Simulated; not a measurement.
Here is the system:

ZrO2:
```
CELL_PARAMETERS angstrom
      7.67455     0.00000     0.00000
      0.00000     3.44666     0.00000
      0.00000     0.00000     5.41854
ATOMIC_POSITIONS crystal
  Zr 0.83069 0.25000 0.14453
  Zr 0.16931 0.75000 0.85547
  Zr 0.66931 0.75000 0.64453
  Zr 0.33069 0.25000 0.35547
  O  0.10994 0.25000 0.10810
  O  0.89006 0.75000 0.89190
  O  0.39006 0.75000 0.60810
  O  0.60994 0.25000 0.39190
  O  0.35644 0.75000 0.12992
  O  0.64356 0.25000 0.87008
  O  0.14356 0.25000 0.62992
  O  0.85644 0.75000 0.37008
```

This is the r²SCAN-relaxed structure. Tensor components refer to the Cartesian frame of this cell.

**Question.** All from DFT-r²SCAN with PAW potentials, unless another level is named. Predict the hole effective mass with spin–orbit coupling.

**Answer.** 1.3, 3.2, 4.2 mₑ (principal values).

**Question.** Predict the electron effective mass.

**Answer.** 1.1, 1.5, 6.0 mₑ (principal values).

**Question.** Give the weight of the conduction-edge state by species (Voronoi cells).

**Answer.** Zr 75 %, O 25 %.

**Question.** Predict the weight of the valence-edge state by species (Voronoi cells).

**Answer.** O 97 %, Zr 3 %.

**Question.** And the valence-band maximum?

**Answer.** on the Y–Γ line, 22 % of the way from Y (k = 0.000, 0.391, 0.000).

Space group Pnma. The first step of the workflow began from a Materials Project structure, measured or hypothetical; the Crystallography Open Database copy checked does not list it. It is not the phase usual at ambient conditions (space group No. 14). Symmetry was held in the r²SCAN relaxation; its stability against distortions is not shown here. The run is not spin-polarised. Scalar-relativistic: spin–orbit coupling is off unless named, which matters more the heavier the elements.

Potentials: the later of the program's two PAW sets.

Edges and masses are those of Kohn–Sham bands, whose gap is no quasiparticle gap.
